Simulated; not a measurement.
Input:

Input:
```yaml
crystal:
  lattice:
    - [3.3775214005, 0.0, 0.0]
    - [0.0, 3.3775214005, 0.0]
    - [0.0, 0.0, 10.2511808427]
  atoms:
    - { symbol: Ta, position: [0.5, 0.0, 0.7669347462] }
    - { symbol: Ta, position: [0.0, 0.5, 0.2330652538] }
    - { symbol: Ta, position: [0.0, 0.5, 0.9256549781] }
    - { symbol: Ta, position: [0.5, 0.0, 0.0743450219] }
    - { symbol: Se, position: [0.0, 0.5, 0.6483042505] }
    - { symbol: Se, position: [0.5, 0.0, 0.3516957495] }
kpoints:
  mp_grid: { grid: [12, 12, 4] }
hamiltonian:
  xc: r2scan
  pseudopotentials: { paw: { folder: ./paw }, kind: paw }
scf:
  occupations: { method: gaussian, width: 0.05 }
relax:
  f_tol: 0.01
  max_steps: 60
  cell: { stress_tol: 0.015 }
output: { eigenvalues: true }
```

Output (shortened):

```
Pseudopotential: Ta, paw, valence charge 13
Pseudopotential: Se, paw, valence charge 16
Functional definition: r2SCAN
Crystal: 6 atoms, lattice volume = 116.942 Å³
Basis set: ecut = 500 eV, 2981 PW (Γ), exchange–correlation on 100×100×300 points (64 copies of the dense FFT grid, shifted against one another)
Bands: 51, of which v1, the nominal top of the filled ones, is band 42 counted from 1 (41 counted from 0)
Symmetry: 16 space group operations
Space group: P4/nmm (ITA 129), of the structure as read, at distance tolerance 4.9e-5 Å
k-points: 84 of 576
SCF iter   1: F=—  HF=-50763.657503 eV  |F-HF|=—  |Δ(HF+E_count)|=         —  Δρ=1.40e-1  dr2=3.16e2  dr2_τ=2.04e0  ethr=3.10e-3  ⟨swp⟩=7.2  Hψ=16210  notcnv=0  defer=4
preconditioner: auto → LDOS
SCF iter   2: F=—  HF=-50742.432570 eV  |F-HF|=—  |Δ(HF+E_count)|=    2.12e1  Δρ=8.08e-2  dr2=1.40e1  dr2_τ=1.74e0  ethr=3.10e-3  ⟨swp⟩=5.2  Hψ=11230  notcnv=0  defer=297
SCF iter   3: F=—  HF=-50740.270347 eV  |F-HF|=—  |Δ(HF+E_count)|=    2.16e0  Δρ=2.94e-2  dr2=1.65e0  dr2_τ=1.98e-1  ethr=3.10e-3  ⟨swp⟩=4.5  Hψ=10907  notcnv=0  defer=217
SCF iter   4: F=—  HF=-50740.112897 eV  |F-HF|=—  |Δ(HF+E_count)|=   1.57e-1  Δρ=6.79e-3  dr2=1.15e-1  dr2_τ=5.82e-3  ethr=1.97e-3  ⟨swp⟩=3.2  Hψ=6985  notcnv=0  defer=221
SCF iter   5: F=—  HF=-50740.125329 eV  |F-HF|=—  |Δ(HF+E_count)|=   1.24e-2  Δρ=2.52e-3  dr2=1.07e-2  dr2_τ=1.53e-3  ethr=1.37e-4  ⟨swp⟩=2.8  Hψ=6615  notcnv=0  defer=221
SCF iter   6: F=—  HF=-50740.126024 eV  |F-HF|=—  |Δ(HF+E_count)|=   6.95e-4  Δρ=6.88e-4  dr2=3.36e-4  dr2_τ=3.16e-5  ethr=1.28e-5  ⟨swp⟩=2.0  Hψ=5919  notcnv=0  defer=221
SCF iter   7: F=—  HF=-50740.126602 eV  |F-HF|=—  |Δ(HF+E_count)|=   5.78e-4  Δρ=1.67e-4  dr2=3.34e-5  dr2_τ=3.58e-6  ethr=4.00e-7  ⟨swp⟩=2.0  Hψ=7257  notcnv=0  defer=221
SCF iter   8: F=—  HF=-50740.126618 eV  |F-HF|=—  |Δ(HF+E_count)|=   1.53e-5  Δρ=4.26e-5  dr2=1.96e-6  dr2_τ=9.34e-8  ethr=3.98e-8  ⟨swp⟩=2.0  Hψ=7461  notcnv=0  defer=221
SCF iter  10: F=-50740.126620 eV  HF=-50740.126620 eV  |F-HF|=1.89e-10  |Δ(HF+E_count)|=   8.04e-8  Δρ=3.66e-6  dr2=1.80e-8  dr2_τ=1.21e-9  ethr=1.19e-10  ⟨swp⟩=13.1  Hψ=22416  notcnv=0
SCF 1 converged in 10 iterations: F = -50740.126620 eV  dr2 = 1.80e-8
relax step   1: F+E_penalty+E_count = -50740.12662012 eV  Δ(F+E_penalty+E_count) = +0.000e0 eV  max|allowed force component| = 1.144e-2 eV/Å  Δτ_max = 0.0000 Å  P = -0.033 GPa  Ω = 116.942 Å³  (10 SCF iters, dr2 threshold 1.00e-7 eV, accepted)
Crystal: 6 atoms, lattice volume = 116.734 Å³
Basis set: ecut = 500 eV, 2965 PW (Γ), exchange–correlation on 100×100×300 points (64 copies of the dense FFT grid, shifted against one another)
iter 1 solved again at ethr=7.96e-6 eV; its pass at ethr=3.10e-3 eV (dr2=6.69e-3 eV) is discarded
SCF iter   1: F=—  HF=-50740.126540 eV  |F-HF|=—  |Δ(HF+E_count)|=         —  Δρ=8.46e-4  dr2=6.50e-3  dr2_τ=1.14e-3  ethr=7.96e-6  ⟨swp⟩=1.6  Hψ=14967  notcnv=0
preconditioner: auto → LDOS
SCF iter   2: F=—  HF=-50740.126799 eV  |F-HF|=—  |Δ(HF+E_count)|=   2.59e-4  Δρ=7.19e-4  dr2=2.57e-3  dr2_τ=1.06e-4  ethr=7.74e-6  ⟨swp⟩=2.0  Hψ=6043  notcnv=0
SCF iter   3: F=—  HF=-50740.126558 eV  |F-HF|=—  |Δ(HF+E_count)|=   2.41e-4  Δρ=1.01e-4  dr2=4.41e-5  dr2_τ=3.64e-6  ethr=3.06e-6  ⟨swp⟩=2.0  Hψ=5343  notcnv=0
SCF iter   4: F=—  HF=-50740.126552 eV  |F-HF|=—  |Δ(HF+E_count)|=   6.19e-6  Δρ=3.46e-5  dr2=2.29e-6  dr2_τ=3.14e-7  ethr=5.25e-8  ⟨swp⟩=2.0  Hψ=6090  notcnv=0
SCF iter   5: F=—  HF=-50740.126552 eV  |F-HF|=—  |Δ(HF+E_count)|=   2.45e-7  Δρ=9.69e-6  dr2=1.94e-7  dr2_τ=1.10e-8  ethr=2.73e-9  ⟨swp⟩=2.0  Hψ=6129  notcnv=0
SCF iter   6: F=—  HF=-50740.126552 eV  |F-HF|=—  |Δ(HF+E_count)|=   2.00e-8  Δρ=2.88e-6  dr2=1.09e-8  dr2_τ=6.85e-10  ethr=2.31e-10  ⟨swp⟩=2.0  Hψ=7469  notcnv=0
SCF iter   7: F=-50740.126552 eV  HF=-50740.126552 eV  |F-HF|=5.68e-10  |Δ(HF+E_count)|=   8.78e-9  Δρ=9.44e-7  dr2=1.07e-9  dr2_τ=1.40e-10  ethr=9.74e-12  ⟨swp⟩=4.7  Hψ=13934  notcnv=0
SCF 2 converged in 7 iterations: F = -50740.126552 eV  dr2 = 1.07e-9
relax step   2: F+E_penalty+E_count = -50740.12655196 eV  Δ(F+E_penalty+E_count) = +6.816e-5 eV  max|allowed force component| = 3.591e-2 eV/Å  Δτ_max = 0.0048 Å  P = +0.092 GPa  Ω = 116.734 Å³  energy of the carried Pulay correction = +3.368e-5 eV  (7 SCF …
Crystal: 6 atoms, lattice volume = 116.872 Å³
iter 1 solved again at ethr=3.79e-6 eV; its pass at ethr=3.10e-3 eV (dr2=3.18e-3 eV) is discarded
SCF iter   1: F=—  HF=-50740.126667 eV  |F-HF|=—  |Δ(HF+E_count)|=         —  Δρ=5.60e-4  dr2=3.10e-3  dr2_τ=4.65e-4  ethr=3.79e-6  ⟨swp⟩=1.6  Hψ=14914  notcnv=0
preconditioner: auto → LDOS
SCF iter   2: F=—  HF=-50740.126761 eV  |F-HF|=—  |Δ(HF+E_count)|=   9.36e-5  Δρ=4.85e-4  dr2=1.23e-3  dr2_τ=5.65e-5  ethr=3.69e-6  ⟨swp⟩=2.0  Hψ=5535  notcnv=0
SCF iter   3: F=—  HF=-50740.126651 eV  |F-HF|=—  |Δ(HF+E_count)|=   1.10e-4  Δρ=7.31e-5  dr2=2.29e-5  dr2_τ=2.07e-6  ethr=1.46e-6  ⟨swp⟩=2.0  Hψ=5222  notcnv=0
SCF iter   4: F=—  HF=-50740.126644 eV  |F-HF|=—  |Δ(HF+E_count)|=   7.24e-6  Δρ=2.39e-5  dr2=9.74e-7  dr2_τ=1.43e-7  ethr=2.72e-8  ⟨swp⟩=2.0  Hψ=6113  notcnv=0
SCF iter   5: F=—  HF=-50740.126648 eV  |F-HF|=—  |Δ(HF+E_count)|=   3.97e-6  Δρ=6.03e-6  dr2=6.45e-8  dr2_τ=4.88e-9  ethr=1.16e-9  ⟨swp⟩=2.0  Hψ=7475  notcnv=0
SCF iter   6: F=—  HF=-50740.126648 eV  |F-HF|=—  |Δ(HF+E_count)|=   1.20e-8  Δρ=1.97e-6  dr2=6.45e-9  dr2_τ=2.46e-10  ethr=7.67e-11  ⟨swp⟩=2.0  Hψ=7437  notcnv=0
SCF iter   7: F=—  HF=-50740.126648 eV  |F-HF|=—  |Δ(HF+E_count)|=   3.64e-9  Δρ=5.42e-7  dr2=5.06e-10  dr2_τ=5.71e-11  ethr=7.68e-12  ⟨swp⟩=2.0  Hψ=5541  notcnv=0
SCF iter   8: F=—  HF=-50740.126648 eV  |F-HF|=—  |Δ(HF+E_count)|=  3.42e-10  Δρ=1.09e-7  dr2=1.11e-11  dr2_τ=3.67e-12  ethr=1.00e-12  ⟨swp⟩=2.0  Hψ=5547  notcnv=0
SCF iter   9: F=-50740.126648 eV  HF=-50740.126648 eV  |F-HF|=1.46e-11  |Δ(HF+E_count)|=  7.28e-12  Δρ=2.22e-8  dr2=7.87e-13  dr2_τ=5.41e-14  ethr=1.00e-12  ⟨swp⟩=6.4  Hψ=20144  notcnv=0
the search or the solves at the SCF's close seem to have found levels that the self-consistency loop had missed (the run counts 1) …
SCF 3 converged in 9 iterations: F = -50740.126648 eV  dr2 = 7.87e-13
relax step   3: F+E_penalty+E_count = -50740.12664803 eV  Δ(F+E_penalty+E_count) = -2.792e-5 eV  max|allowed force component| = 7.957e-4 eV/Å  Δτ_max = 0.0018 Å  P = -0.002 GPa  Ω = 116.872 Å³  energy of the carried Pulay correction = +1.123e-5 eV  (9 SCF iters, accepted)
Crystal: 6 atoms, lattice volume = 116.872 Å³
iter 1 solved again at ethr=2.32e-8 eV; its pass at ethr=3.10e-3 eV (dr2=1.95e-5 eV) is discarded
SCF iter   1: F=—  HF=-50740.126632 eV  |F-HF|=—  |Δ(HF+E_count)|=         —  Δρ=1.04e-6  dr2=1.83e-10  dr2_τ=1.53e-9  ethr=2.32e-8  ⟨swp⟩=4.3  Hψ=30326  notcnv=0
preconditioner: auto → LDOS
SCF iter   2: F=—  HF=-50740.126635 eV  |F-HF|=—  |Δ(HF+E_count)|=   2.71e-6  Δρ=2.47e-7  dr2=1.32e-10  dr2_τ=3.60e-12  ethr=1.00e-12  ⟨swp⟩=3.7  Hψ=11304  notcnv=0
SCF iter   3: F=-50740.126635 eV  HF=-50740.126635 eV  |F-HF|=7.28e-12  |Δ(HF+E_count)|=  7.28e-11  Δρ=6.79e-8  dr2=2.37e-12  dr2_τ=7.72e-13  ethr=1.00e-12  ⟨swp⟩=7.6  Hψ=23959  notcnv=0
SCF 4 converged in 3 iterations: F = -50740.126635 eV  dr2 = 2.37e-12
relax step   4: F+E_penalty+E_count = -50740.12663507 eV  Δ(F+E_penalty+E_count) = +1.296e-5 eV  max|allowed force component| = 7.947e-4 eV/Å  Δτ_max = 0.0000 Å  P = -0.002 GPa  Ω = 116.872 Å³  stress off target by 6.84e-3 GPa  SCF on the basis re-selected at …
basis re-selected at this cell: Δ(F+E_penalty+E_count) = +1.296e-5 eV, ΔP =  0.000 GPa vs the last step
the relaxation is at rest under the 16 symmetry operations that the run kept from its start: a minimum is not shown …
SCF converged after 3 iterations
Stability not checked: this state was not tested for a lower state beside it, because too few of the mixer's solves of this state at the end of the SCF gave a …
Free energy (F): -50740.126635 eV
Harris-Foulkes:  -50740.126635 eV  (|F-HF|=7.28e-12)
Internal energy: -50740.121597 eV  (E = F + TS)
E sigma→0 (E₀):  -50740.124116 eV
Entropy (-TS):   -0.005038 eV (-0.840 meV/atom)
Fermi energy:    15.799379 eV
--- Per-component energies (eV) ---
  E_band       = -1250.416166
  E_kinetic    = 1803.053004
  E_local      = -7783.779894  (includes V_loc(G=0)·N_el)
  E_nonlocal   = -750.392863
  E_hartree    = 3736.640885
  E_xc         = -1385.796420
  E_vxc        = -1236.629090  (∫ρ·V_xc dr)
  E_paw        = -37614.885779  (= ΣΔE_a)
  E_vpaw       = -817.535927  (= ΣTr[D̂ρ^β])
  E_aug_tail   = 0.000208  (compensation charges beyond the density's cutoff)
  E_vtau       = 61.586656  (kinetic-family band-sum trace: ∫τ·v_τ [+ j·A + Jᵃ·Aᵃ] dr)
  E_ewald      = -8738.405067
  E_core_change = -6.555671  (= ΣΔE_core)
  E_smearing   = -0.005038  (= −TS)
  E_closure    = 0.000000  (closes the sum)
  Σ components = -50740.126635   (vs F -50740.126635, Δ=0.00e0)
  [band-id]    e_kinetic+e_local+e_nonlocal+2·e_hartree+e_vxc+e_vpaw+e_augmentation_tail+e_vtau = -1250.416135   (vs E_band -1250.416166, Δ=3.08e-5)
--- Forces (eV/Å), atoms counted from 1 ---
  atom   1  Ta     0.00000000     0.00000000    -0.00012088
  atom   2  Ta     0.00000000     0.00000000     0.00012088
  atom   3  Ta     0.00000000     0.00000000     0.00079469
  atom   4  Ta     0.00000000     0.00000000    -0.00079469
  atom   5  Se     0.00000000     0.00000000     0.00052201
  atom   6  Se     0.00000000     0.00000000    -0.00052201
  max |Σ_I F_I| component: 6.51e-19 eV/Å
--- Stress (GPa, compression-positive) ---
       -0.000281       0.000000       0.000000
        0.000000      -0.000281       0.000000
        0.000000       0.000000      -0.006838
  P = ⅓ Tr σ = -0.0025 GPa (-0.025 kbar)
--- Band table (eV; the first three rows and the last of 84) ---
  k-point 0: bands = ["-54.5592", "-54.5583", "-53.5762", "-53.4539", "-34.0947", "-34.0947", "-34.0886", "-34.0886", "-34.0884", "-34.0884", "-34.0759", "-34.0758", "-34.0710", "-34.0709", "-20.4543", "-20.4543", "-20.4353", "-20.4353", "-20.4002", …
  k-point 1: bands = ["-54.5592", "-54.5583", "-53.5762", "-53.4539", "-34.0947", "-34.0947", "-34.0886", "-34.0886", "-34.0884", "-34.0884", "-34.0759", "-34.0758", "-34.0710", "-34.0709", "-20.4543", "-20.4543", "-20.4353", "-20.4353", "-20.4003", …
  k-point 2: bands = ["-54.5592", "-54.5583", "-53.5762", "-53.4539", "-34.0947", "-34.0947", "-34.0886", "-34.0886", "-34.0884", "-34.0884", "-34.0759", "-34.0758", "-34.0710", "-34.0709", "-20.4543", "-20.4543", "-20.4353", "-20.4353", "-20.4004", …
  k-point 83: bands = ["-54.5438", "-54.5438", "-53.5048", "-53.5048", "-34.0927", "-34.0927", "-34.0896", "-34.0896", "-34.0893", "-34.0893", "-34.0777", "-34.0777", "-34.0655", "-34.0655", "-20.6668", "-20.6668", "-20.6225", "-20.6225", "-20.3037", …
--- Relaxed structure (3 steps of the walk, 2 accepted, 1 SCFs on fresh bases) ---
  F+E_penalty+E_count = -50740.12663507 eV   max|allowed force component| = 7.947e-4 eV/Å   (the final SCF, on the basis selected at the relaxed cell)
  cell:  # Å, volume = 116.8724 Å³
    - [3.376885527461827, 0.0, 0.0]
    - [0.0, 3.376885527461827, 0.0]
    - [0.0, 0.0, 10.24895153116607]
  atoms:
    - { symbol: Ta, position: [0.5, 4.276423536147513e-50, 0.7668410272014704] }
    - { symbol: Ta, position: [0.0, 0.5, 0.23315897279852962] }
    - { symbol: Ta, position: [0.0, 0.5, 0.9256578357504384] }
    - { symbol: Ta, position: [0.5, -5.345529420184391e-51, 0.07434216424956155] }
    - { symbol: Se, position: [0.0, 0.5, 0.6481260287263869] }
    - { symbol: Se, position: [0.5, 0.0, 0.3518739712736131] }
```

Cost: about 3 core-minutes (a rough figure) on shared cores.

The first step of the workflow began from a Materials Project structure, measured or hypothetical; the Crystallography Open Database files this formula in space group No. 129, but the cells were not matched. Whether it is the stable phase at ambient conditions was not checked. Symmetry was held in the r²SCAN relaxation; its stability against distortions is not shown here. No spin polarisation was allowed. A crystal of weakly bound layers computed without a dispersion correction: the cell and the soft elastic constants depend strongly on that. Spin–orbit coupling is left out wherever it is not named.

Potentials: the earlier of the program's two PAW sets. The files were generated under PBE; for other functionals the program regenerates the frozen cores, and for LDA and PBEsol the local potential too.

The program is a plane-wave DFT code.
